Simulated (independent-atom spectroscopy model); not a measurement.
## Cd₃Pd: electron backscattering and penetration

Material: Cd₃Pd, density 9.863 g/cm³ (from a DFT-relaxed cell). Monte Carlo simulation with 6000 electron tracks, free-atom Dirac elastic cross sections and the Joy-Luo stopping power; no straggling, secondaries or channelling.

Beam tilt 45° from the normal.

| beam (keV) | backscatter coefficient | mean exit energy / beam energy | depth holding 99 % of tracks (nm) | median deposition depth (nm) | radius holding 90 % of exits (nm) |
| --- | --- | --- | --- | --- | --- |
| 3 | 0.47 | 0.74 | 51 | 13 | 27 |
| 15 | 0.50 | 0.77 | 550 | 150 | 330 |
| 30 | 0.49 | 0.78 | 1800 | 500 | 1000 |

Run: 0.89 s of CPU time on 1 thread of Intel(R) Xeon(R) Processor @ 2.60GHz (shared host), peak memory 0.87 GiB.
